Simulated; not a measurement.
IrOs3 (Cu3Au type, space group No. 221) at seven volumes, r²SCAN (plane waves, PAW), scaled uniformly. One row is withheld.

```json
[
 {"V (Å³/atom)": "12.817", "P (GPa)": "48.66"},
 {"V (Å³/atom)": "13.240", "P (GPa)": "29.57"},
 {"V (Å³/atom)": "13.662", "P (GPa)": "13.50"},
 {"V (Å³/atom)": "14.085", "P (GPa)": "0.00"},
 {"V (Å³/atom)": "14.507", "P (GPa)": "-11.34"},
 {"V (Å³/atom)": "14.930", "P (GPa)": "-20.85"},
 {"V (Å³/atom)": "15.353", "P (GPa)": "?"}
]
```

Problem. Fit the shown pressures and predict the withheld one.

Solution. Third-order Birch–Murnaghan: P = (3/2)B₀(x^(7/2) − x^(5/2))[1 + (3/4)(B′ − 4)(x − 1)] with x = (V₀/V)^(2/3). Least squares on the six rows gives V₀ = 14.085 Å³/atom, B₀ = 411.6 GPa, B′ = 4.77. At V = 15.353, x = 0.9442 and P = -28.90 GPa. The run itself gave -28.80 GPa.

Space group Pm-3m (Cu3Au type). The start of the workflow was typed in or built on a structure type; neither database checked (COD, Materials Project) lists it. Whether it is the stable phase at ambient conditions was not checked. The r²SCAN relaxation kept the symmetry of its start; whether a distortion lowers the energy is not shown. No spin polarisation was allowed. Scalar-relativistic: spin–orbit coupling is off unless named, which matters more the heavier the elements.

Potentials: the earlier of the program's two PAW sets. The files were generated under PBE; for other functionals the program regenerates the frozen cores, and for LDA and PBEsol the local potential too.
